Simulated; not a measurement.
Values for one crystal, relaxed and computed with plane-wave PAW PBEsol; other levels are named.

- Volume per atom: 34.17 Å³
- Band gap: 0.65 eV (direct)
- Formation energy from the elements (no fitted shifts): -0.38 eV/atom
- Electron effective mass: 0.054 mₑ (isotropic)
- Hole effective mass, band 3 of 3 at the edge: 0.055 along [100], 0.051 along [110], 0.050 along [111] (mₑ)
- Hole effective mass, band 2 of 3 at the edge: 0.51 along [100], 0.51 along [110], 1.1 along [111] (mₑ)
- Debye temperature from the elastic constants: 161 K

### Question
Which of these materials gives this?
A. InP, zinc blende
B. BN, zinc blende
C. TeO2, P2_12_12_1 (Te on 4a, O on 4a, O on 4a)
D. CdTe, zinc blende

### Answer
D, CdTe, zinc blende

Space group F-43m (zinc blende). The PBEsol relaxation kept the symmetry of its start. The references are the lowest solids computed at this level, not always the standard phases. Scalar-relativistic: spin–orbit coupling is off unless named, which matters more the heavier the elements.

Potentials: the earlier of the program's two PAW sets. The files were generated under PBE; for other functionals the program regenerates the frozen cores, and for LDA and PBEsol the local potential too.
